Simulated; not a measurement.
The computed numbers are results of PBEsol, scalar-relativistic (no spin polarisation) in a plane-wave PAW code at 600 eV, Γ-centred 8×8×8 mesh, 0.05 eV Gaussian smearing. The datasets are the program's generated set soft_2.

The calculation on XSe, where X is one element, gave:

* Space group: Pm-3m (No. 221)
* Conventional cell: a = 3.779 Å, b = 3.779 Å, c = 3.779 Å, α = 90.00°, β = 90.00°, γ = 90.00°
* Volume: 26.99 Å³/atom
* Band gap: zero (metallic)
* Density of states at the Fermi level: 1.0 states/(eV·atom)
* f electrons (orthogonalised atomic orbitals): X 0.51
* Formation energy from the elements (0 K, uncorrected): -1.72 eV/atom
* Bulk modulus (Birch–Murnaghan): 71 GPa
* Pressure derivative B0′: 4.7

Sites: X on 1a, Se on 1b.

Q: Which element is X?
A. Pa
B. Th
C. Ac
D. Fr

A: C. X is Ac, so the compound is AcSe.

The structure was built from a prototype; whether the compound forms in it isn't claimed.

These numbers lack spin–orbit coupling. The cell is a metal with an odd number of electrons, and spin polarisation wasn't tried.

Run times: 5 of the runs behind this (PBEsol single point; inputs of 2 atoms) needed 3.2 to 10 s of wall time each (median 3.3 s), on 4 threads (processor not recorded). The program was a development build.
